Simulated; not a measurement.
Problem. Each is relaxed and computed with PBE (plane waves, PAW). Which is the only metal?
A) ZrGe, I4_1md (Zr on 4a, Ge on 4a)
B) ZrSe2, R3m (Zr on 3a, Se on 3a, Se on 3a)
C) LiGeN, P6_3mc (Li on 2b, Ge on 2a, N on 2b)
D) GeSe, wurtzite

Solution. A, ZrGe, I4_1md (Zr on 4a, Ge on 4a). ZrGe: metal; GeSe: gap 0.91 eV (indirect); ZrSe2: gap 0.47 eV (indirect); LiGeN: gap 1.45 eV (indirect). Constructed cells (a structure type filled with these elements, in neither database checked): ZrGe, I4_1md (Zr on 4a, Ge on 4a); GeSe, wurtzite; ZrSe2, R3m (Zr on 3a, Se on 3a, Se on 3a). Not the usual ambient phase: GeSe, wurtzite. Standing as an ambient phase not checked: LiGeN, P6_3mc (Li on 2b, Ge on 2a, N on 2b). Weakly bound layers, chains or molecules computed without a dispersion correction, so cells and soft constants are ill determined: ZrSe2, R3m (Zr on 3a, Se on 3a, Se on 3a). All cells were relaxed under the symmetry of their starts (and spin orders); stability against distortions was not tested throughout. Rows with no word on spin ran without spin polarisation. Scalar-relativistic: spin–orbit coupling is off unless named, which matters more the heavier the elements.

Potentials: the later of the program's two PAW sets.
